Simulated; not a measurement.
A starting guess for MoW:

```
CELL_PARAMETERS angstrom
      4.53122     0.00000     0.00000
      0.00000     2.99926     0.00000
      0.00000     0.00000     4.62536
ATOMIC_POSITIONS crystal
  Mo 0.25000 0.00000 0.81200
  Mo 0.75000 0.00000 0.18800
  W  0.25000 0.50000 0.31300
  W  0.75000 0.50000 0.68700
```

Task: What pressure and largest force component does PBE (plane waves, PAW) find here?

Result: 8.3 GPa and 1.38 eV/Å.

Task: Cell and atoms are relaxed under the start's symmetry. What changes?

Result: The volume grows by 1.5 % and the energy changes by -415 meV/atom; space group Pm-3m (from Pmma). Structure at the end of this first relaxation, on a coarse k-mesh:
```
CELL_PARAMETERS angstrom
      4.48587     0.00000     0.00000
      0.00000     3.17208     0.00000
      0.00000     0.00000     4.48591
ATOMIC_POSITIONS crystal
  Mo 0.25000 0.00000 0.75000
  Mo 0.75000 0.00000 0.25000
  W  0.25000 0.50000 0.25000
  W  0.75000 0.50000 0.75000
```

The start of the workflow was typed in or built on a structure type; neither database checked (COD, Materials Project) lists it. Its standing as an ambient phase is unchecked. The cell was relaxed with PBE under the symmetry of its start; whether a distortion lowers the energy is not shown. No spin polarisation was allowed. Spin–orbit coupling is left out wherever it is not named.

Potentials: the later of the program's two PAW sets.
